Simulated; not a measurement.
## Data sheet: YbAs (DFT)

YbAs:
```
YbAs
1.0
    0.00000     2.84755     2.84755
    2.84755     0.00000     2.84755
    2.84755     2.84755     0.00000
Yb As
1 1
Direct
  0.00000   0.00000   0.00000
  0.50000   0.50000   0.50000
```

Space group Fm-3m (No. 225), rock salt; conventional cell a = 5.6951 Å, b = 5.6951 Å, c = 5.6951 Å, α = 90.00°, β = 90.00°, γ = 90.00°.

Method: the unnamed program at the PBEsol level (PAW). The cell and atoms are relaxed at this level. Other levels are named where they apply.

Cell and energy:

```
Item                                                           Value
-----------------------------------------------------  -------------
Volume per atom                                             23.09 Å³
Density                                                   8.92 g/cm³
Formation energy from the elements (no fitted shifts)  -1.17 eV/atom
```

Electronic structure:

```
Quantity                                                                   Result
------------------------------------  -------------------------------------------
Electronic character                                            metallic (no gap)
Density of states at the Fermi level  1.5 states/eV per atom (mean over ±0.08 eV)
Gap with spin–orbit coupling                                      none (metallic)
```

Magnetism:

```
Item                                               Value
--------------  ----------------------------------------
Magnetic order  non-magnetic (starting moments vanished)
```

Mechanics:

```
Property                                                                      Result
--------------------------------------------  --------------------------------------
Bulk modulus (Birch–Murnaghan fit)                                          64.8 GPa
Pressure derivative B′                                                           4.1
Elastic constants (relaxed ions, GPa)              C11 = 166, C12 = 15.2, C44 = 17.3
Mechanical stability                          stable (all eigenvalues of C positive)
Hill bulk and shear moduli                                         65.4 and 32.7 GPa
Young's modulus                                                             84.1 GPa
Poisson's ratio                                                                 0.29
Debye temperature from the elastic constants                                   223 K
```

Charges:

```
Property                      Value
-------------  --------------------
Bader charges  Yb +1.41, As -1.41 e
```

The workflow started from an entry of the Crystallography Open Database (COD). Whether it is the stable phase at ambient conditions was not checked. The cell was relaxed with PBEsol under the symmetry of its start; whether a distortion lowers the energy is not shown. The workflow began spin-polarised and lost its moments. Real YbAs holds mostly Yb³⁺ (4f¹³) with local moments, which this non-magnetic state lacks, so the density of states at the Fermi level and the energies belong to a simplified 4f state, and a magnetic state may lie lower. The 4f shell is in the valence. No Hubbard U is applied. As this level gives no gap, shear constants depend on the k-mesh and smearing (Fermi–Dirac, 0.1 eV here). The references are the lowest solids computed at this level, not always the standard phases. Spin–orbit coupling is left out wherever it is not named.

Potentials: the later of the program's two PAW sets.
